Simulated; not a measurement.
Consider the following.

hypothetical WGe₂ (fluorite type, space group Fm-3m)

```xyz
6
Lattice="0.0000 6.1263 6.1263 3.0632 0.0000 3.0632 3.0632 3.0632 0.0000" Properties=species:S:1:pos:R:3 pbc="T T T"
W      0.0000     0.0000     0.0000
W      3.0632     6.1263     3.0632
Ge     1.5316     1.5316     1.5316
Ge     1.5316     4.5947     4.5947
Ge     4.5947     4.5947     4.5947
Ge     4.5947     7.6579     7.6579
```

In each cell atom 6 (Ge, nearest neighbour W at 2.653 Å; its periodic images, 4.3 Å or more away, move with it) moves by s·(0.000, 0.000, 1.000) (along Cartesian z), the rest being held.

Level of theory: PBE (plane waves to 420 eV, PAW, scalar-relativistic). k mesh 11×11×11 (Γ-centred), Fermi-Dirac smearing 0.05 eV. The energy includes the smearing's −TS. With partly filled bands, energies and forces of such displacements shift with the k mesh and the smearing. Spin-orbit coupling is left out, though W is heavy. WGe2 is run without spin polarisation. WGe2 was placed on the fluorite prototype; in this space group it isn't among the measured cells at hand, so it is a hypothetical phase, unless it forms under other conditions. WGe2 was relaxed with its symmetry unable to fall. ΔE is measured from the undisplaced structure.

The scan covers s from -0.530 to 0.530 Å in 11 points.

Is this a single well or a double well?

A single well with its minimum at or next to zero displacement.

What force acts on the atom along the line at s = -0.530 Å?

2.67 eV/Å.

(For displaced atoms, the force is minus the slope of the energy, and its curvature is a force constant, which sets phonon frequencies.)
